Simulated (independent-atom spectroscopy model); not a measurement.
Simulated ion backscattering from a thin film (Rutherford cross sections with L'Ecuyer screening, mean atomic weights, no energy loss or resonances); ideal resolution, and atoms about as light as the ion give no peak. Conditions: 2.3 MeV ⁴He ions, scattering angle 150°.

Problem. Which composition gives this spectrum?

| energy (keV) | relative intensity |
| --- | --- |
| 885 | 11.6 |
| 1931 | 39.4 |
| 1958 | 96.8 |
| 2069 | 100.0 |

In this model the signal per atom, relative to the largest, is 0.0166 for the peak at 885, 0.394 for the peak at 1931, 0.484 for the peak at 1958, 1.00 for the peak at 2069.

A. Rb₂PrNb₄O₇
B. Rb₂Pr₃Nb₄O₉
C. RbPrNb₂O₇
D. Rb₂PrNb₂O₇

Solution. C. Assignments: 885 O, 1931 Rb, 1958 Nb, 2069 Pr. Intensity over signal per atom gives O 11.6/0.0166 ≈ 700, Rb 39.4/0.394 ≈ 100, Nb 96.8/0.484 ≈ 200, Pr 100.0/1.00 ≈ 100, in the ratio 7 : 1 : 2 : 1.
